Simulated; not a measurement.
# Which starts lead to the lowest Ti₆Ge cell?

Method: DFT PBE, scalar-relativistic, plane waves, PAW. The screen uses 420 eV, coarse Γ-centred meshes (up to 0.6 Å⁻¹ on the start cell), Gaussian smearing of 0.2 eV, tolerances of 0.08 eV/Å and 0.8 GPa and 16 steps at most, with the symmetry of each start kept. No spin polarisation. Energies are free energies per atom, good to about 0.1 eV/atom between metallic cells, end volumes are rough, and groups of ends are read at 0.1 Å.

The candidates are structure types from databases with the species swapped and random cells on Wyckoff sites, with guessed sizes.

```
 #              made from                     sites  V start (Å³/atom)
 1      SmB6 cell (Pm-3m)              Ti 6e; Ge 1b               14.3
 2       YB6 cell (Pm-3m)              Ti 6f; Ge 1a               14.6
 3  random sites (P6/mmm)          Ti 3g, 3f; Ge 1b               16.7
 4   random sites (Fm-3m)             Ti 24d; Ge 4a               15.8
 5   random sites (Fm-3m)             Ti 24e; Ge 4b               16.5
 6  random sites (P4/mmm)          Ti 4n, 2e; Ge 1c               15.9
 7  random sites (P4/mmm)      Ti 4j, 1a, 1d; Ge 1b               17.8
 8   random sites (Im-3m)             Ti 12d; Ge 2a               17.0
 9      RhF6 cell (Im-3m)             Ti 12e; Ge 2a               20.0
10    random sites (Im-3)             Ti 12e; Ge 2a               16.3
11  random sites (P6/mmm)              Ti 6l; Ge 1a               16.1
12   random sites (Pm-3m)          Ti 3c, 3d; Ge 1b               15.1
13  random sites (P6/mmm)          Ti 4h, 2e; Ge 1a               18.3
14     SmC6 cell (P6/mmm)              Ti 6k; Ge 1a               12.1
15    random sites (Cmmm)          Ti 4e, 8m; Ge 2b               18.4
16  random sites (P4/mmm)      Ti 1b, 1a, 4i; Ge 1d               16.9
17    random sites (Cmmm)  Ti 4k, 2b, 4e, 2a; Ge 2c               15.4
18  random sites (I4/mmm)          Ti 8h, 4e; Ge 2b               15.6
19  random sites (P4/mmm)          Ti 4j, 2f; Ge 1c               18.1
20  random sites (I4/mmm)          Ti 8f, 4d; Ge 2b               15.8
21     TcF6 cell (I4/mmm)          Ti 8i, 4e; Ge 2a               20.0
22   random sites (P-62m)          Ti 3g, 3f; Ge 1b               14.6
23   random sites (Fm-3m)             Ti 24d; Ge 4b               15.0
24   random sites (Fm-3m)             Ti 24e; Ge 4a               15.7
25  random sites (P6/mmm)              Ti 6k; Ge 1b               16.7
26  random sites (I4/mmm)          Ti 8f, 4c; Ge 2a               17.4
```

Question: Rank the ends, and say which starts fall together.

Answer: The lowest end has space group P-62m (No. 189) and 17.0 Å³/atom; only candidate 22 reaches it. The lowest start before relaxing, candidate 26, ends close behind. 3 other ends lie within 0.1 eV/atom of it, so the top isn't resolved yet.

```csv
#,E start (eV/atom),E end (eV/atom),end group,V end (Å³/atom),finished,same end as
22,4.27,0.00,P-62m,17.0,yes,-
4,0.16,0.07,Fm-3m,17.8,yes,-
23,0.25,0.07,Fm-3m,17.7,yes,4
16,0.26,0.07,P4/mmm,17.7,yes,-
26,0.10,0.09,I4/mmm,18.0,yes,-
13,1.09,0.44,P6/mmm,20.4,yes,-
3,0.63,0.48,P6/mmm,18.8,yes,-
20,1.39,0.54,I4/mmm,18.8,yes,-
11,7.06,0.61,P6/mmm,15.6,stopped early,-
12,0.90,0.61,Pm-3m,18.9,yes,-
19,2.51,0.65,P4/mmm,18.7,yes,-
17,1.82,0.89,Cmmm,23.3,yes,-
21,3.37,0.93,Im-3m,21.5,yes,-
9,3.28,0.93,Im-3m,21.5,yes,21
18,3.19,0.97,I4/mmm,24.4,yes,-
5,2.42,1.01,Fm-3m,24.7,yes,-
24,2.19,1.01,Fm-3m,24.7,yes,5
15,1.84,1.09,Cmmm,22.4,yes,-
7,1.58,1.22,P4/mmm,23.2,yes,-
10,2.00,1.40,Im-3,23.6,yes,-
25,9.59,1.72,P6/mmm,16.6,stopped early,-
6,7.67,1.83,P4/mmm,34.7,yes,-
8,2.26,1.97,Im-3m,23.2,yes,-
14,12.50,2.02,P6/mmm,14.2,stopped early,-
2,4.46,2.11,Pm-3m,27.8,yes,-
1,4.75,2.11,Pm-3m,27.8,yes,2
```

Energies count from the lowest end; groups are read at 0.1 Å. Cells stopped early, at the step cap or the time limit, are upper bounds. Ends are matched loosely, so a merged end can be a slightly distorted copy, and ends listed apart can be strained forms of one structure.

A magnetic state wasn't ruled out in cells without spin, among them P-62m, Fm-3m, P4/mmm, I4/mmm. The runs shown took about 36 CPU minutes on Intel(R) Xeon(R) Processor @ 2.70GHz, a shared host. Some structure types and database cells were kept out of the candidates from the start, so a known form may be missing.
